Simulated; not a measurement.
**TiGe2 and its competing phases**

The calculation used an electronic-structure code, DFT PBE, scalar-relativistic, plane waves, PAW. Settings: cutoff 420 eV, Γ-centred meshes spaced at most about 0.3 Å⁻¹, and about 0.25 Å⁻¹ or finer for metals (2π included), Gaussian smearing. Cells run with spin keep no moment; the others have no spin polarisation.

Energies over the elements count from the elements' standard structures at the same level, with no fitted energy shifts.

Temperature and zero-point effects are left out.

The competitors are the elements and 6 reference phases of this chemical system (from databases or known types: Ti3Ge, Ti5Ge3, Ti5Ge4, Ti6Ge5, TiGe, TiGe2), relaxed at the same level; other known phases may be missing.

The candidate was reached from: NbO2 type (P4_2/mnm).

```yaml
crystal:
  lattice:
    - [6.89188, 0.00000, 0.00000]
    - [0.00000, 6.89188, 0.00000]
    - [0.00000, 0.00000, 2.76732]
  atoms:
    - { symbol: Ti, position: [0.00000, 0.00000, 0.00000] }
    - { symbol: Ti, position: [0.50000, 0.50000, 0.50000] }
    - { symbol: Ge, position: [0.26612, 0.26612, 0.00000] }
    - { symbol: Ge, position: [0.23388, 0.76612, 0.50000] }
    - { symbol: Ge, position: [0.73388, 0.73388, 0.00000] }
    - { symbol: Ge, position: [0.76612, 0.23388, 0.50000] }
```

Question: Is it stable, and against what?

Answer: Not the lowest form: another structure of the same formula lies lower. Its formation energy is 0.115 eV/atom. The lowest competing phase at this composition is this:

```csv
phase,space group,source,share of atoms,ΔE_f (eV/atom)
TiGe2,Fddd (No. 70),COD,1.0000,-0.424
```

The candidate lies 0.54 eV/atom above this phase. The candidate matches no cell in the subsets of the Crystallography Open Database and the Materials Project at hand. The margin is far too high for a likely synthesis.
